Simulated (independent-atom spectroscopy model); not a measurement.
Calculated: angle-resolved photoelectron peak ratio of a uniform film on a substrate, with effective attenuation lengths from TPP-2M inelastic mean free paths (nominal band gaps) corrected for elastic scattering by the single-scattering albedo, Dirac-Hartree-Slater cross sections, magic-angle geometry in the dipole approximation. Angles are from the surface normal. Film Ir (20.27 g/cm³) on Si (2.33 g/cm³), photon energy 1253.6 eV, peaks Ir 4d5/2 (film) and Si 2s (substrate).

Attenuation lengths: 0.909 nm for the film peak in the film, 1.01 nm for the substrate peak in the film and 2.33 nm in the substrate.

Q: The model is R = R∞·[1 − exp(−d/(L_f cos θ))]/exp(−d/(L_s cos θ)), with L_f and L_s the lengths of the film and substrate peaks in the film, and R∞ = 5.137 the ratio of the two bulk signals. How thick is the film?

```
emission angle (°)  film/substrate ratio
                 0                  8.52
                10                  8.72
                20                  9.37
                30                  10.7
                40                  13.0
                45                  15.0
                50                  17.8
                55                  22.2
```

A: d = 0.95 nm. At normal emission 1 − exp(−d/L_f) = 0.648 and exp(−d/L_s) = 0.391, which gives R ≈ 8.52.
